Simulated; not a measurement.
## Is this Zn5Se2S3 stable against decomposition?

The calculation used DFT PBE, scalar-relativistic, plane waves, PAW. All cells share a 420 eV cutoff and Γ-centred k meshes spaced at most about 0.3 Å⁻¹ (2π included). No spin polarisation.

Formation energies are uncorrected and refer to the elements' standard structures at the same level.

These are static total energies at zero pressure. The reference forms of S and Se are held partly by dispersion forces, which this level lacks.

The competitors are the elements and 6 reference phases of this chemical system (from databases or known types: Zn2SeS, ZnS, ZnS2, ZnS3, ZnSe, ZnSe2), relaxed at the same level; other known phases may be missing.

The candidate was reached from: Se and S ordered on zinc blende sites.

```
CELL_PARAMETERS angstrom
-1.96548 1.96548 13.89495
1.96548 -1.96548 13.89495
1.96548 1.96548 -13.89495
ATOMIC_POSITIONS crystal
Zn 0.34569 0.84569 0.50000
Zn 0.95206 0.45206 0.50000
Zn 0.54794 0.04794 0.50000
Zn 0.15431 0.65431 0.50000
Zn 0.75000 0.25000 0.50000
Se 0.89888 0.89888 0.00000
Se 0.10112 0.10112 0.00000
S 0.70217 0.70217 0.00000
S 0.29783 0.29783 0.00000
S 0.50000 0.50000 0.00000
```

The lowest competing mixture at this composition:

```
phase      space group             source  share of atoms  ΔE_f (eV/atom)
  ZnS  F-43m (No. 216)                COD          0.6000          -0.822
 ZnSe  F-43m (No. 216)  Materials Project          0.4000          -0.713
```

**Question.** What are the hull's energy here, the candidate's formation energy and its margin?

**Answer.** The hull lies at -0.778 eV/atom, the weighted sum of the last column. The candidate has -0.770 eV/atom, which is 8 meV/atom above it (9 meV/atom from unrounded values). The candidate matches no cell in the subsets of the Crystallography Open Database and the Materials Project at hand. Such a margin is small enough for a metastable phase. Whether it is a true minimum wasn't tested by phonons.
